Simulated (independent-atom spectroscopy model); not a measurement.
**Angle-resolved photoemission from 0.96 nm SrTiO₃ on GaN**

Model calculation of the angle-resolved photoelectron peak ratio of a uniform film on a substrate, with effective attenuation lengths from TPP-2M inelastic mean free paths (nominal band gaps) corrected for elastic scattering by the single-scattering albedo, Dirac-Hartree-Slater cross sections, magic-angle geometry in the dipole approximation. Angles are from the surface normal. Film SrTiO₃ (4.78 g/cm³) on GaN (6.15 g/cm³), photon energy 1486.7 eV, peaks O 1s (film) and Ga 2p3/2 (substrate).

Attenuation lengths: 1.63 nm for the film peak in the film, 0.763 nm for the substrate peak in the film and 0.707 nm in the substrate.

The ratio is R = R∞·[1 − exp(−d/(L_f cos θ))]/exp(−d/(L_s cos θ)), with L_f and L_s the first two lengths and R∞ = 0.3358 the ratio of the bulk signals, which holds the third.

```
emission angle (°)  film/substrate ratio
                 0                 0.526
                10                 0.542
                20                 0.596
                30                 0.708
                40                 0.930
                45                  1.12
                50                  1.43
                55                  1.93
```
